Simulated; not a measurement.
NbC (rock salt)

```
CELL_PARAMETERS angstrom
      0.00000     2.24093     2.24093
      2.24093     0.00000     2.24093
      2.24093     2.24093     0.00000
ATOMIC_POSITIONS crystal
  C  0.00000 0.00000 0.00000
  Nb 0.50000 0.50000 0.50000
```

The atoms are displaced by Q × the pattern below (from a DFPT mode at Γ, largest move 1; Q in Å), at fixed cell. It is one choice among 3 degenerate patterns.

```
atom      x      y       z
----  -----  -----  ------
C1    0.000  0.000   1.000
Nb2   0.000  0.000  -0.129
```

Calculation: r2SCAN (plane waves to 500 eV, PAW, scalar-relativistic). k mesh 18×18×18 (Γ-centred), Fermi-Dirac smearing 0.05 eV. E stands for the smeared free energy. With partly filled bands, energies and forces of such displacements shift with the k mesh and the smearing. NbC is run without spin polarisation. NbC was relaxed with its symmetry unable to fall. ΔE is measured from the undisplaced structure. The last digit holds for this mesh only.

```csv
Q (Å),ΔE (meV/cell)
-0.180,216.9
-0.150,withheld
-0.120,93.9
-0.090,52.6
-0.060,23.3
-0.030,5.8
0.000,0.0
0.030,5.8
0.060,23.3
0.090,52.6
0.120,93.9
0.150,withheld
0.180,216.9
```

Problem. Fit an even polynomial form (powers 2, 4) to the given rows and predict ΔE at Q = 0.150.

Solution. Least squares on the 11 given rows: ΔE = (6403)·Q² + (8965)·Q⁴, in meV/cell with Q in Å; root-mean-square residual 0.11 meV/cell. At 0.150 the fit gives 148.6 meV/cell; the calculation gives 148.2 meV/cell, so the interpolation is off by 0.4 (+0.3 %). The quadratic term alone would give 144.1 meV/cell.

(A displaced cell: forces are minus the slopes of the energy, force constants its curvatures, and phonons follow from these.)
